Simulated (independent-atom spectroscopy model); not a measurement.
Calculated thin-foil intensities (RBEB ionisation, xraylib yields and rates) for an ideal detector. Only a fixed set of main lines is modelled (Kα, Kβ; from Sc Lℓ, Lη, Lα, Lβ1-4,6,15, Lγ1-3; from Gd Mα and Mβ, which are rough), and Siegbahn partners within 80 eV are merged at their weighted mean. Lines under 0.5 % are left out. Conditions: 60 keV beam, spectrum up to 20 keV.

Problem. Which composition gives this spectrum?

| energy (keV) | relative intensity |
| --- | --- |
| 1.709 | 100.0 |
| 1.766 | 31.2 |
| 2.121 | 28.8 |
| 2.203 | 15.4 |
| 7.173 | 1.9 |
| 8.140 | 41.2 |
| 8.494 | 0.69 |
| 9.213 | 3.1 |
| 9.343 | 16.7 |
| 9.488 | 3.9 |
| 9.628 | 1.4 |
| 9.651 | 7.2 |
| 9.713 | 12.2 |
| 10.895 | 3.1 |
| 11.205 | 0.59 |
| 11.251 | 1.8 |
| 11.443 | 4.6 |
| 11.583 | 2.5 |
| 11.610 | 0.67 |
| 13.382 | 0.91 |

In this model the signal per atom, relative to the largest, is 1.00 for the peak at 1.709, 0.865 for the peak at 2.121.

A. Ta₃Au
B. TaAu
C. Ta₂Au
D. Ta₃Au₂

Solution. A. Assignments: 1.709 Ta Mα1,2, 1.766 Ta Mβ, 2.121 Au Mα1,2, 2.203 Au Mβ, 7.173 Ta Lℓ, 8.140 Ta Lα1,2, 8.494 Au Lℓ, 9.213 Ta Lβ4, 9.343 Ta Lβ1, 9.488 Ta Lβ3, 9.628 Au Lα2, 9.651 Ta Lβ2,15, 9.713 Au Lα1, 10.895 Ta Lγ1, 11.205 Au Lβ4, 11.251 Ta Lγ2,3, 11.443 Au Lβ1, 11.583 Au Lβ2,15, 11.610 Au Lβ3, 13.382 Au Lγ1. Intensity over signal per atom gives Ta 100.0/1.00 ≈ 100, Au 28.8/0.865 ≈ 33, in the ratio 3 : 1.
